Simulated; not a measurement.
AlP (zinc blende, space group No. 216) at seven volumes, r²SCAN in a plane-wave PAW code, scaled uniformly. One row is withheld.

```json
[
 {"V (Å³/atom)": "18.705", "P (GPa)": "10.32"},
 {"V (Å³/atom)": "19.322", "P (GPa)": "6.35"},
 {"V (Å³/atom)": "19.939", "P (GPa)": "2.93"},
 {"V (Å³/atom)": "20.555", "P (GPa)": "0.00"},
 {"V (Å³/atom)": "21.172", "P (GPa)": "?"},
 {"V (Å³/atom)": "21.789", "P (GPa)": "-4.68"},
 {"V (Å³/atom)": "22.405", "P (GPa)": "-6.53"}
]
```

Problem. Fit the shown pressures and predict the withheld one.

Solution. P = (3/2)B₀(x^(7/2) − x^(5/2))[1 + (3/4)(B′ − 4)(x − 1)] with x = (V₀/V)^(2/3). Least squares on the six rows gives V₀ = 20.556 Å³/atom, B₀ = 90.3 GPa, B′ = 4.06. At V = 21.172, x = 0.9805 and P = -2.51 GPa. The run itself gave -2.52 GPa.

Space group F-43m (zinc blende). The cell was relaxed with r²SCAN under the symmetry of its start; phonons on a q-mesh show no instability.

Potentials: the later of the program's two PAW sets.
